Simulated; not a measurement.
hypothetical BiB (zinc blende)

```yaml
crystal:
  lattice:
    - [0.00000, 2.74525, 2.74525]
    - [2.74525, 0.00000, 2.74525]
    - [2.74525, 2.74525, 0.00000]
  atoms:
    - { symbol: Bi, position: [0.25000, 0.25000, 0.25000] }
    - { symbol: B, position: [0.00000, 0.00000, 0.00000] }
```

The slice is a {100} plane (indices of the conventional cell) through the point (0.000, 0.000, 0.000) (fractional), spanned by u = [100] and v = [0 1 -1] in vectors of this cell: u (3.88 Å) and v (3.88 Å, at 90° to u). It covers one period; positions are fractions (u, v).

Calculation: r2SCAN (plane waves to 500 eV, PAW, scalar-relativistic). k mesh 10×10×10. Near the nuclei the fields are pseudised (PAW); where an atom keeps semicore shells as valence, they peak there. BiB was placed on the zincblende prototype; in this space group it isn't among the measured cells at hand, so it is a hypothetical phase, unless it forms under other conditions. BiB was relaxed with its symmetry unable to fall. Spin-orbit coupling is left out, though Bi is heavy.

Question: Predict the map of the electron localisation function (ELF) on the slice.

Answer: 
```
v \ u  0.00  0.12  0.25  0.38  0.50  0.62  0.75  0.88
-----  ----  ----  ----  ----  ----  ----  ----  ----
0.88      x  0.64  0.63  0.39  0.31  0.39  0.63  0.64
0.75   0.73  0.63  0.38  0.18  0.15  0.18  0.38  0.63
0.62   0.45  0.39  0.18  0.05  0.04  0.05  0.18  0.39
0.50   0.34  0.31  0.15  0.04  0.02  0.04  0.15  0.31
0.38   0.45  0.39  0.18  0.05  0.04  0.05  0.18  0.39
0.25   0.73  0.63  0.38  0.18  0.15  0.18  0.38  0.63
0.12      x  0.64  0.63  0.39  0.31  0.39  0.63  0.64
0.00      x     x  0.73  0.45  0.34  0.45  0.73     x
```

Values: electron localisation function (ELF). Points within 0.5 Å of a nucleus are blanked (x), as the pseudised field means little there.
